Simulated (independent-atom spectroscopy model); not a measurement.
**Angle-resolved photoemission from 0.93 nm Co on Si**

Simulated: angle-resolved photoelectron peak ratio of a uniform film on a substrate, with effective attenuation lengths from TPP-2M inelastic mean free paths (nominal band gaps) corrected for elastic scattering by the single-scattering albedo, Dirac-Hartree-Slater cross sections, magic-angle geometry in the dipole approximation. Angles are from the surface normal. Film Co (8.62 g/cm³) on Si (2.33 g/cm³), photon energy 1486.7 eV, peaks Co 2p3/2 (film) and Si 2s (substrate).

Attenuation lengths: 0.914 nm for the film peak in the film, 1.58 nm for the substrate peak in the film and 2.75 nm in the substrate.

The ratio is R = R∞·[1 − exp(−d/(L_f cos θ))]/exp(−d/(L_s cos θ)), with L_f and L_s the first two lengths and R∞ = 7.518 the ratio of the bulk signals, which holds the third.

```
emission angle (°)  film/substrate ratio
                 0                  8.66
                10                  8.81
                20                  9.31
                30                  10.3
                40                  11.9
                45                  13.2
                50                  15.0
                55                  17.5
```
